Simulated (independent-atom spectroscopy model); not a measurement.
# X-ray reflectivity of MoS₂ / ZnSe / Ga₂O₃ / Si

Model calculation of the specular X-ray reflectivity by Parratt recursion with Névot-Croce roughness and Henke factors; no beam divergence or background; θ is the grazing angle of incidence, not 2θ. Photon energy 8047.8 eV; layers from the top.

| layer | density (g/cm³) | thickness (nm) | roughness of its top (nm) |
| --- | --- | --- | --- |
| MoS₂ | 4.49 | 28.7 | 0.28 |
| ZnSe | 4.66 | 3.1 | 0.68 |
| Ga₂O₃ | 5.28 | 51.2 | 0.6 |
| Si | 2.33 | substrate | 0.82 |

(θ (°), log₁₀ R): (0.060, -0.01), (0.070, -0.01), (0.080, -0.01), (0.090, -0.01), (0.100, -0.02), (0.110, -0.02), (0.120, -0.02), (0.130, -0.02), (0.140, -0.02), (0.150, -0.03), (0.160, -0.03), (0.170, -0.03), (0.180, -0.03), (0.190, -0.04), (0.200, -0.04), (0.210, -0.04), (0.220, -0.05), (0.230, -0.05), (0.240, -0.06), (0.250, -0.07), (0.260, -0.08), (0.270, -0.10), (0.280, -0.12), (0.290, -0.17), (0.300, -0.33), (0.310, -0.83), (0.320, -0.45), (0.330, -0.69), (0.340, -0.80), (0.350, -1.44), (0.360, -1.03), (0.370, -1.55), (0.380, -1.22), (0.390, -1.00), (0.400, -1.31), (0.410, -1.60), (0.420, -1.30), (0.430, -1.40), (0.440, -2.09), (0.450, -1.99)

The reflectivity stays below one half from 0.3° on. Away from its ends the grid shows 5 minima deeper than 0.02 in log₁₀ R, and log₁₀ R is -2.0 at 0.45°.
